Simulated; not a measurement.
Starting cell, hypothetical NbAs (CsCl type):

```yaml
crystal:
  lattice:
    - [6.36042, 0.00000, 0.00000]
    - [3.18021, 3.18021, 0.00000]
    - [0.00000, 0.00000, 3.18021]
  atoms:
    - { symbol: Nb, position: [0.00000, 0.00000, 0.00000] }
    - { symbol: Nb, position: [0.50000, 0.00000, 0.00000] }
    - { symbol: As, position: [0.00000, 0.50000, 0.50000] }
    - { symbol: As, position: [0.50000, 0.50000, 0.50000] }
```

A phonon eigenvector at M = (0.5, 0.5, 0.0) is frozen into this cell: atom i moves by Q times the vector below, so Q is the largest atomic displacement, in Å. The cell is held. It is one choice among 2 degenerate patterns. (q is in reciprocal vectors of the primitive cell; the cell shown is doubled to hold the pattern.)

```json
[
 {"atom": "Nb1", "x": "-0.751", "y": "0.000", "z": "0.000"},
 {"atom": "Nb2", "x": "0.751", "y": "0.000", "z": "0.000"},
 {"atom": "As3", "x": "0.000", "y": "1.000", "z": "0.000"},
 {"atom": "As4", "x": "0.000", "y": "-1.000", "z": "0.000"}
]
```

These are PBEsol (plane waves to 420 eV, PAW, scalar-relativistic) values and carry that method's errors. k mesh 15×15×15 (Γ-centred), Fermi-Dirac smearing 0.05 eV. The energy includes the smearing's −TS. With partly filled bands, energies and forces of such displacements shift with the k mesh and the smearing. NbAs is run without spin polarisation. NbAs was placed on the CsCl prototype; in this space group it isn't among the measured cells at hand, so it is a hypothetical phase, unless it forms under other conditions. NbAs was relaxed with its symmetry unable to fall. ΔE is measured from the undisplaced structure.

Q: Estimate the ΔE (eV/cell) and −dE/dQ from forces (eV/Å) for Q (Å) = -0.280, -0.233, -0.140, -0.093, 0.093, 0.140, 0.187, 0.233.

A: 
| Q (Å) | ΔE (eV/cell) | −dE/dQ from forces (eV/Å) |
|---|---|---|
| -0.280 | 1.636 | 14.444 |
| -0.233 | 1.052 | 10.689 |
| -0.140 | 0.331 | 5.159 |
| -0.093 | 0.139 | 3.140 |
| 0.093 | 0.139 | -3.140 |
| 0.140 | 0.331 | -5.159 |
| 0.187 | 0.628 | -7.627 |
| 0.233 | 1.052 | -10.689 |

(A displaced cell: forces are minus the slopes of the energy, force constants its curvatures, and phonons follow from these.)
